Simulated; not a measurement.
A starting guess for BeSe:

```
CELL_PARAMETERS angstrom
      2.82430     0.00000     0.00000
      0.00000     2.82430     0.00000
      0.00000     0.00000     2.82430
ATOMIC_POSITIONS crystal
  Be 0.00000 0.00000 0.00000
  Se 0.50000 0.50000 0.50000
```

### Question
What pressure does the unnamed program at the PBE level (PAW) find here?

### Answer
35.7 GPa.

### Question
Cell and atoms are relaxed under the start's symmetry. What changes?

### Answer
The volume grows by 32.8 % and the energy changes by -329 meV/atom; space group Pm-3m. Structure at the end of this first relaxation, on a coarse k-mesh:
```
CELL_PARAMETERS angstrom
      3.10465     0.00000     0.00000
      0.00000     3.10465     0.00000
      0.00000     0.00000     3.10465
ATOMIC_POSITIONS crystal
  Be 0.00000 0.00000 0.00000
  Se 0.50000 0.50000 0.50000
```

The cell is a constructed one: a structure type filled with these elements; neither database checked (COD, Materials Project) lists it. COD files the formula under space group No. 216, so this cell is another polymorph or a model. Its standing as an ambient phase is unchecked. The cell was relaxed with PBE under the symmetry of its start; whether a distortion lowers the energy is not shown.

Potentials: the earlier of the program's two PAW sets.
